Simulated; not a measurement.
RaS in the NiAs-type structure

Level of theory: DFT, PBEsol, scalar-relativistic, no spin polarisation; plane waves to 600 eV with PAW datasets, Γ-centred 6×6×4 mesh, 0.05 eV Gaussian smearing. The datasets are the program's generated set soft_2.

```cif
data_structure
_symmetry_space_group_name_H-M 'P6_3/mmc'
_symmetry_Int_Tables_number 194
_cell_length_a 4.4977
_cell_length_b 4.4977
_cell_length_c 7.9144
_cell_angle_alpha 90.000
_cell_angle_beta 90.000
_cell_angle_gamma 120.000
_cell_volume 138.65
loop_
_atom_site_label
_atom_site_type_symbol
_atom_site_symmetry_multiplicity
_atom_site_Wyckoff_symbol
_atom_site_fract_x
_atom_site_fract_y
_atom_site_fract_z
_atom_site_occupancy
Ra1 Ra 2 a 0.00000 0.00000 0.00000 1
S1 S 2 c 0.33333 0.66667 0.25000 1
```

This is a trial structure: the heavier alkaline earths' oxides and chalcogenides take the rock-salt structure.

Task: Which orbitals make up the states within about 0.6 eV of the valence edge?

Result: S 3p 95 % (shares among the projected shells); the gap is 2.27 eV. The projected shells catch only 4 % of the states at the conduction edge, which lie mostly on empty orbitals that aren't projected.

Density of states (tetrahedra, averaged over 0.3 eV; states/eV per cell of 4 atoms; energy in eV from the Fermi level; projections on Löwdin-orthogonalised atomic orbitals, summed over sites):

```csv
E,total,S 3p,Ra 7s,Ra 6p,S 3s,Ra 6s
-3.40,0.0,0.0,0.0,0.0,0.0,0.0
-3.10,1.3,1.0,0.3,0.0,0.0,0.0
-2.80,4.6,3.6,0.7,0.1,0.0,0.0
-2.50,6.7,5.7,0.5,0.1,0.0,0.0
-2.20,6.7,6.0,0.2,0.1,0.0,0.0
-1.90,7.4,6.7,0.1,0.2,0.0,0.0
-1.60,10.2,9.3,0.1,0.4,0.0,0.0
-1.30,3.0,2.8,0.0,0.1,0.0,0.0
-1.00,0.0,0.0,0.0,0.0,0.0,0.0
-0.70,0.0,0.0,0.0,0.0,0.0,0.0
-0.40,0.0,0.0,0.0,0.0,0.0,0.0
-0.10,0.0,0.0,0.0,0.0,0.0,0.0
0.20,0.0,0.0,0.0,0.0,0.0,0.0
0.50,0.0,0.0,0.0,0.0,0.0,0.0
0.80,0.0,0.0,0.0,0.0,0.0,0.0
1.10,0.0,0.0,0.0,0.0,0.0,0.0
1.40,0.7,0.0,0.0,0.0,0.0,0.0
1.70,1.7,0.0,0.0,0.0,0.0,0.0
2.00,1.8,0.0,0.1,0.0,0.0,0.0
2.30,2.2,0.1,0.2,0.0,0.0,0.0
2.60,4.0,0.1,0.4,0.0,0.1,0.0
2.90,3.2,0.1,0.5,0.0,0.1,0.0
3.20,3.4,0.1,0.5,0.0,0.1,0.0
3.50,4.6,0.2,0.7,0.0,0.1,0.0
3.80,4.0,0.2,0.8,0.0,0.1,0.0
4.10,5.4,0.3,1.2,0.0,0.1,0.0
4.40,3.8,0.2,0.9,0.0,0.1,0.0
4.70,3.4,0.2,0.6,0.0,0.0,0.0
5.00,3.5,0.1,0.4,0.0,0.0,0.0
5.30,5.0,0.1,0.3,0.0,0.0,0.0
5.60,6.5,0.1,0.3,0.0,0.0,0.0
5.90,5.2,0.1,0.2,0.0,0.0,0.0
```

Formal charges Ra²⁺, S²⁻ balance and leave closed shells on every ion, so a band insulator is expected, and the gap is 2.27 eV.

Kohn–Sham gaps of semilocal functionals lie under measured ones, often by a third or more. No spin–orbit coupling, a notable omission for heavy elements.

Timing: the PBEsol single point behind this (4 atoms in its input) took 12 s of wall time on 4 threads of Intel Xeon Platinum 8375C (Ice Lake), with a peak memory of 1.2 GiB. Launch command: `dft run input.yaml --threads 4 --pin off --max-ram 4096MiB --backend cpu --events-out ev --progress --plain --runs-dir out`. The host was shared, and the program was a development build.
